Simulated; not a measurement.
An input:

Input:
```yaml
crystal:
  lattice:
    - [-3.2982802859, 3.2982802859, 3.2982802859]
    - [3.2982802859, -3.2982802859, 3.2982802859]
    - [3.2982802859, 3.2982802859, -3.2982802859]
  atoms:
    - { symbol: Hf, position: [0.25, 0.625, 0.375] }
    - { symbol: Hf, position: [0.375, 0.25, 0.625] }
    - { symbol: Hf, position: [0.75, 0.875, 0.125] }
    - { symbol: Hf, position: [0.125, 0.75, 0.875] }
    - { symbol: Hf, position: [0.625, 0.375, 0.25] }
    - { symbol: Hf, position: [0.875, 0.125, 0.75] }
    - { symbol: N, position: [0.1412687885, 0.1412687885, 0.1412687885] }
    - { symbol: N, position: [0.8587312115, 0.5, 0.0] }
    - { symbol: N, position: [0.5, 0.0, 0.3587312115] }
    - { symbol: N, position: [0.0, 0.8587312115, 0.5] }
    - { symbol: N, position: [0.3587312115, 0.5, 0.0] }
    - { symbol: N, position: [0.6412687885, 0.6412687885, 0.6412687885] }
    - { symbol: N, position: [0.0, 0.3587312115, 0.5] }
    - { symbol: N, position: [0.5, 0.0, 0.8587312115] }
kpoints:
  mp_grid: { grid: [6, 6, 6] }
basis: { xc_grid: 2 }
hamiltonian:
  xc: lda
  pseudopotentials: { kind: paw }
scf:
  occupations: { method: gaussian, width: 0.01 }
relax:
  f_tol: 0.002
  max_steps: 60
  cell: { stress_tol: 0.03 }
output: { eigenvalues: true }
```

Q: How many symmetry operations and irreducible k-points will the run report?

A: 24 operations, 16 of 216 k-points.

Q: With a cutoff of 420 eV, how many plane waves at Γ?

A: 2779.

It took about 90 core-seconds (a rough figure) on shared server cores.

Space group I-43d. Symmetry was held in the LDA relaxation. No spin polarisation was allowed. Spin–orbit coupling is left out wherever it is not named.

Potentials: the later of the program's two PAW sets.

The program is a plane-wave DFT code.
